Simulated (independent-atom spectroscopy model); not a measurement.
**X-ray reflectivity of MoSe₂ / CaF₂ / CdTe / SiC**

Model calculation of the specular X-ray reflectivity by Parratt recursion with Névot-Croce roughness and Henke factors; no beam divergence or background; θ is the grazing angle of incidence, not 2θ. Photon energy 8047.8 eV; layers from the top.

```tsv
layer	density (g/cm³)	thickness (nm)	roughness of its top (nm)
MoSe₂	6.55	23.7	0.51
CaF₂	2.88	30.1	0.47
CdTe	5.67	16.2	0.45
SiC	3.21	substrate	0.54
```

(θ (°), log₁₀ R): (0.060, -0.01), (0.070, -0.01), (0.080, -0.01), (0.090, -0.01), (0.100, -0.01), (0.110, -0.01), (0.120, -0.02), (0.130, -0.02), (0.140, -0.02), (0.150, -0.02), (0.160, -0.02), (0.170, -0.02), (0.180, -0.03), (0.190, -0.03), (0.200, -0.03), (0.210, -0.03), (0.220, -0.03), (0.230, -0.04), (0.240, -0.04), (0.250, -0.04), (0.260, -0.05), (0.270, -0.05), (0.280, -0.06), (0.290, -0.07), (0.300, -0.08), (0.310, -0.10), (0.320, -0.12), (0.330, -0.13), (0.340, -0.17), (0.350, -0.26), (0.360, -0.47), (0.370, -0.75), (0.380, -0.91), (0.390, -1.16), (0.400, -1.38), (0.410, -1.21), (0.420, -1.05), (0.430, -0.98), (0.440, -0.94), (0.450, -0.97), (0.460, -1.09), (0.470, -1.38), (0.480, -1.91), (0.490, -2.11), (0.500, -1.78), (0.510, -1.72), (0.520, -1.95), (0.530, -2.39), (0.540, -2.07), (0.550, -1.66)

The reflectivity stays below one half from 0.36° on. Away from its ends the grid shows 3 minima deeper than 0.02 in log₁₀ R, and log₁₀ R is -1.7 at 0.55°.
